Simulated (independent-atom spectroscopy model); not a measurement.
Ion backscattering of ReOs

Material: ReOs, density 21.661 g/cm³ (from a DFT-relaxed cell). Calculated for a thin film: kinematic factor at the mean atomic weight, Rutherford cross section in the laboratory frame with L'Ecuyer screening, area = atoms × cross section. Energy loss, isotope splitting and nuclear resonances are left out, resolution is ideal, and atoms about as light as the ion give no peak.

Conditions: 2 MeV ⁴He ions, scattering angle 150°.

```tsv
energy (keV)	assignment	relative intensity	kinematic factor	cross section (b/sr)
1846	Re	97.4	0.9229	8.23
1849	Os	100.0	0.9245	8.45
```
